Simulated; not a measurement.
## Li3Pt: what symmetry allows forces and stress to be

```
Li Pt
1.0
     0.00000    3.02151    2.93129
     3.02151    0.00000    2.93129
     3.02151    3.02151    0.00000
Li Pt
3 1
Direct
  0.25271 0.25271 0.24729
  0.75271 0.75271 0.74729
  0.50322 0.50322 0.49678
  0.99137 0.99137 0.00863
```

Level of theory: DFT PBE, scalar-relativistic, plane waves, PAW.

Cutoff 420 eV; k points 10×10×10 on the computed 4-atom cell (Γ-centred); Gaussian smearing, width 0.10 eV; no spin polarisation.

This distorted cell has space group I4mm, with 8 operations.

Problem. Without a calculation: in which directions can each atom feel a force?

Solution. A force must be left unchanged by every operation that keeps its atom in place, so it lies in the space that those operations leave fixed. Atoms that the group maps onto each other feel forces of one size.
| atom | site symmetry | operations at the site | equivalent to atom | allowed force (Cartesian) |
| --- | --- | --- | --- | --- |
| Li1 | 2mm. | 4 | 1 | along (0.00, 0.00, 1.00) |
| Li2 | 2mm. | 4 | 1 | along (0.00, 0.00, 1.00) |
| Li3 | 4mm | 8 | 3 | along (0.00, 0.00, 1.00) |
| Pt4 | 4mm | 8 | 4 | along (0.00, 0.00, 1.00) |

That leaves 3 independent force components of 12, tied by 1 condition that the forces sum to zero, so 2 remain. A relaxation in this cell that keeps the symmetry moves the atoms in these directions alone.

Problem. And the stress tensor?

Solution. It must be invariant under the point group, which leaves 2 independent components: yz, xz, xy vanish; xx = yy.

Problem. Do the computed values obey this?

Solution. Yes. Forces (eV/Å):
```
Li1  0.000  0.000 -0.124
Li2  0.000  0.000 -0.124
Li3  0.000  0.000 -0.024
Pt4  0.000  0.000  0.273
```

Stress (GPa, compression positive, xx yy zz yz xz xy): 2.33 2.33 2.66 0.00 0.00 0.00. The program imposes the same operations on density, forces and stress, so this confirms the analysis and is no independent test of the calculation.

Spin–orbit coupling is left out, which can shift energies with elements as heavy as these.

Timing: the PBE single point behind this (4 atoms in its input) took 4.3 s (wall time) on one thread (processor not recorded). The command was `dft run input.yaml --threads 1 --pin off --max-ram 1331MiB --backend cpu --events-out ev --progress --plain --runs-dir out`. The program was a development build.
